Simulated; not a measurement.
The runs began from a structure in Materials Project; this end point is another cell, not compared with measured phases.

The end point of a relaxation of MgB2. Calculation: PBE (plane waves to 420 eV, PAW, scalar-relativistic).

```
CELL_PARAMETERS angstrom
      3.02520     0.00000     0.00000
      0.00000     3.06938     0.00000
      0.00000     0.00000     6.84522
ATOMIC_POSITIONS crystal
  B  0.00000 0.00000 0.85112
  Mg 0.50000 0.00000 0.54009
  B  0.00000 0.50000 0.69434
  Mg 0.50000 0.50000 0.15802
  B  0.50000 0.50000 0.83027
  B  0.00000 0.50000 0.42616
```

**Question.** Find the space group and the Wyckoff positions (tolerance 0.01 Å).

**Answer.** Space group Pmm2 (No. 25); a = 3.025 Å, b = 3.069 Å, c = 6.845 Å, α = β = γ = 90.00°

```json
[
 {"atom": "B", "site": "1a", "symmetry": "mm2", "x": "0.0000", "y": "0.0000", "z": "0.8511"},
 {"atom": "Mg", "site": "1c", "symmetry": "mm2", "x": "0.5000", "y": "0.0000", "z": "0.5401"},
 {"atom": "B", "site": "1b", "symmetry": "mm2", "x": "0.0000", "y": "0.5000", "z": "0.6943"},
 {"atom": "Mg", "site": "1d", "symmetry": "mm2", "x": "0.5000", "y": "0.5000", "z": "0.1580"},
 {"atom": "B", "site": "1d", "symmetry": "mm2", "x": "0.5000", "y": "0.5000", "z": "0.8303"},
 {"atom": "B", "site": "1b", "symmetry": "mm2", "x": "0.0000", "y": "0.5000", "z": "0.4262"}
]
```

**Question.** Give the shortest distances between elements (the closest pairs, up to four, under 3.6 Å).

**Answer.** B–B 1.78 Å; B–Mg 2.24 Å; Mg–Mg 3.03 Å.

- Volume per atom = 10.59 Å³
- Band gap = no gap (metallic)
- Density of states at the Fermi level = about 0.26 states/eV/atom (0.05 eV Fermi–Dirac broadening, 15×15×7 k-mesh)

No spin polarisation in the result.

The run could not lose the symmetry of its start.

It was reached from a disturbed copy of a P6/mmm (No. 191) cell (AFLOW prototype AB2_hP3_191_a_d (C32, as in AlB2)), against which it lies +0.69 eV/atom.
